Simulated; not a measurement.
BAsO4:
```
CELL_PARAMETERS angstrom
     -2.28792     2.28792     3.43251
      2.28792    -2.28792     3.43251
      2.28792     2.28792    -3.43251
ATOMIC_POSITIONS crystal
  B  0.25000 0.75000 0.50000
  As 0.00000 0.00000 0.00000
  O  0.14321 0.02105 0.43026
  O  0.97895 0.40920 0.12216
  O  0.59080 0.71295 0.56974
  O  0.28705 0.85679 0.87784
```

Relaxed with PBE. Special points in fractions of this cell's reciprocal vectors: Γ (0.000, 0.000, 0.000); X (0.000, 0.000, 0.500); P (0.250, 0.250, 0.250); N (0.000, 0.500, 0.000); M (0.500, 0.500, -0.500); S (0.361, 0.639, -0.361); S0 (-0.361, 0.361, 0.361); R (-0.222, 0.222, 0.500); G (0.500, 0.500, -0.222).

Problem. List the band energies nearest the valence-band maximum at these points for PBE in a plane-wave PAW code.

Solution. In eV from the valence-band maximum; about four levels below and three above (degenerate sets whole), none deeper than 8.9 eV; points with the same levels are listed once.

```
k                          below                above
-  -----------------------------  -------------------
Γ  -0.73 -0.73 -0.49 -0.46 -0.46  4.45 7.62 9.47 9.47
X        -0.65 -0.28 -0.25 -0.22       5.43 8.50 8.65
P        -0.67 -0.41 -0.35 -0.24       5.44 8.34 8.58
N        -1.10 -0.78 -0.28 -0.01       5.38 8.33 8.61
M          -1.87 -1.60 0.00 0.00  5.99 8.16 8.27 8.27
S        -1.32 -0.94 -0.13 -0.10       5.76 7.87 8.39
R        -0.86 -0.64 -0.19 -0.14       5.61 8.10 8.65
```

Space group I-4. The first step of the workflow began from a Materials Project structure, measured or hypothetical; the Crystallography Open Database files this formula in space group No. 82, but the cells were not matched. Whether it is the stable phase at ambient conditions was not checked. The PBE relaxation kept the symmetry of its start; whether a distortion lowers the energy is not shown. Spin–orbit coupling is left out wherever it is not named.

Potentials: the later of the program's two PAW sets.
